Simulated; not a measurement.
K$_{2}$PdF$_{6}$ in space group P-3m1 (No. 164; K on 2d, Pd on 1a, F on 6i) at seven volumes, plane-wave PAW HSE06, shape and atoms relaxed at each. One row is withheld.

```
V (Å³/atom)  P (GPa)
-----------  -------
13.880          3.19
14.337          1.88
14.795          0.87
15.252          0.01
15.710         -0.61
16.167         -1.06
16.625             ?
```

Problem. Fit the shown pressures and predict the withheld one.

Solution. Third-order Birch–Murnaghan: P = (3/2)B₀(x^(7/2) − x^(5/2))[1 + (3/4)(B′ − 4)(x − 1)] with x = (V₀/V)^(2/3). Least squares on the six rows gives V₀ = 15.273 Å³/atom, B₀ = 23.49 GPa, B′ = 7.53. At V = 16.625, x = 0.9450 and P = -1.44 GPa. The run itself gave -1.30 GPa.

The workflow started from a Materials Project entry (that database holds measured and hypothetical structures alike); the Crystallography Open Database files this formula in space group No. 164, but the cells were not matched. Its standing as an ambient phase is unchecked. The HSE06 relaxation kept the symmetry of its start; whether a distortion lowers the energy is not shown. No spin polarisation was allowed.

Potentials: the later of the program's two PAW sets.
